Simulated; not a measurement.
The computed numbers are results of LDA, scalar-relativistic (collinear spin) in a plane-wave PAW code at 600 eV, Γ-centred 8×8×8 mesh, 0.05 eV Gaussian smearing; PAW files: the program's generated set soft_2.

A crystal of composition XCrGe, relaxed at this level of theory, gives this pattern between 10° and 80°.

Cu Kα1 powder pattern (kinematic, no thermal factors).
2θ (°) (relative intensity): 20.06 (4), 23.75 (28), 31.28 (100), 40.76 (12), 41.76 (34), 46.74 (4), 47.72 (10), 48.60 (5), 53.08 (23), 59.77 (24), 65.25 (4), 65.97 (4), 68.31 (11), 69.72 (21), 76.23 (6), 78.45 (1), 79.79 (1)

Which lattice and cell does the pattern come from?

Hexagonal, space group P-6m2 (No. 187), a = 4.323 Å, b = 4.323 Å, c = 4.424 Å, α = 90.00°, β = 90.00°, γ = 120.00°. The line positions fix the lattice at most, not the space group, and lines under 1 % of the strongest aren't listed; this is the group of the computed cell.

A compound XCrGe has these computed properties.

```json
{"Band gap": "zero (metallic)", "Density of states at the Fermi level": "0.67 states/(eV·atom)", "Magnetic state": "ferromagnetic (the only order tried)", "Site spin moments": "Cr 2.94; Ge -0.05 μB", "Spin moment of the cell": "3.33 μB", "f electrons (orthogonalised atomic orbitals)": "X 0.45", "Formation energy from the elements (0 K, uncorrected)": "-0.04 eV/atom"}
```

Sites: X on 1a, Cr on 1f, Ge on 1d.

Which element is X?
A. Fr
B. Ac
C. Ra
D. Th

B. X is Ac, so the compound is AcCrGe.

The start was a prototype's sites filled with these elements, not a measured cell.

Spin–orbit coupling, which matters for such heavy elements, is left out. The run wasn't fully tested for a lower electronic state. Site moments are of spin, integrated over atomic spheres. No antiparallel order was tried.

The run behind this (3 atoms in its input, 2 SCF iterations) took 76 s of wall time on 4 threads (processor not recorded). The program was a development build.
